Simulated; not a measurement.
A short materials screen. When a metal or semiconductor film converts to its oxide, the product takes more or less room than the layer it consumed. Under 1 the scale is porous; far over 2 it tends to buckle or spall.

α-quartz SiO2 serves as the reference. A film 10 nm thick converts fully, free to grow only along its normal.

Levels of theory: volume per atom: r²SCAN, relaxed cell; the element's atomic volume: r²SCAN, the element in its room-temperature structure; ΔH_f: r²SCAN, 0 K, against the elements in the same set-up, no fitted corrections.

Whether these are the forms stable at ambient conditions was not checked: Ti4O7 (P-1, aP22). No claim is made that these are known or stable phases: Nb2O5 (C2/c, mS28). Magnetic states: Ti4O7 (P-1, aP22) ferromagnetic, as set for this run. Functionals of the SCAN family are commonly reported to give itinerant 3d magnets too large moments and volumes. Spin–orbit coupling is left out unless named. No other phase of the formula is at hand at the same level beside Ti4O7 (P-1, aP22). ΔH_f counts from the lowest computed solid of each element, oxygen or nitrogen as a molecular crystal: Nb (Im-3m), O (C2/m, antiferromagnetic), Si (Fd-3m), Ti (P6/mmm).

Definitions used: volume per host atom = V × atoms per host atom; ratio = product volume per host atom/element's volume; thickness = start × ratio.

| crystal | V (Å³/atom) | atoms per host atom | V of the element (Å³/atom) | ΔH_f (eV/atom) | product volume per host atom (Å³) | Pilling–Bedworth ratio | final thickness (nm) |
|---|---|---|---|---|---|---|---|
| Nb2O5 (C2/c, mS28) | 12.07 | 3.500 | 18.00 | −2.860 | ___ | ___ | ___ |
| Ti4O7 (P-1, aP22) | 10.53 | 2.750 | 17.31 | −3.235 | 28.958 | 1.673 | 16.7 |
| α-cristobalite SiO2 | 14.33 | 3.000 | 20.17 | −2.988 | ___ | ___ | ___ |
| α-quartz SiO2, reference | 12.62 | 3.000 | 20.17 | −2.994 | 37.860 | 1.877 | 18.8 |

What belongs in the gaps?


- Nb2O5 (C2/c, mS28): product volume per host atom: 12.07 × 3.500 = 42.245 Å³; Pilling–Bedworth ratio: 42.245/18.00 = 2.347; final thickness: 10 × 2.347 = 23.5 nm.
- α-cristobalite SiO2: product volume per host atom: 14.33 × 3.000 = 42.990 Å³; Pilling–Bedworth ratio: 42.990/20.17 = 2.131; final thickness: 10 × 2.131 = 21.3 nm.

Ranking by Pilling–Bedworth ratio, lowest first: Ti4O7 (P-1, aP22) (1.673 ± 0.055), α-quartz SiO2 (1.877 ± 0.062), α-cristobalite SiO2 (2.131 ± 0.071), Nb2O5 (C2/c, mS28) (2.347 ± 0.078). The ± follows from allowances picked for this note (volume per atom 1 %, element's atomic volume 1 %, 3 % for the model), carried to first order and added in quadrature; ≈ joins neighbours closer than their two ± added in quadrature.

Under 1: none. From 1 to 2: Ti4O7 (P-1, aP22), α-quartz SiO2. Over 2: Nb2O5 (C2/c, mS28), α-cristobalite SiO2.

Grown layers are often amorphous and less dense than these crystals (thermal SiO2 exceeds the quartz figure). Phases over 50 meV/atom above the lowest one at hand were not drawn (by r²SCAN where it compared them, else by the largest value; a layered or molecular lowest phase counts only with a dispersion term); other phases could lie lower still. Rows were sampled with a lean to familiar crystals, related or not, whatever their agreement with measurement; tables with many equal figures were not kept. Limits of the draw: ΔH_f under −0.1 eV/atom, no layered crystals; for ΔH_f, runs without a dispersion term and no Mn. Titanium's lowest computed cell (P6/mmm) is not its usual hcp one, which gives the atomic volume here. As a rule kept out of such tables: 4f compounds, most open-shell compounds run without a Hubbard term (Ti4O7 here is such a run, and its magnetic state is not shown to be the lowest), cells found unstable in the tests at hand, cells close to a higher symmetry, and runs set to a pressure or over 12 % in volume from the crystal's fullest run.
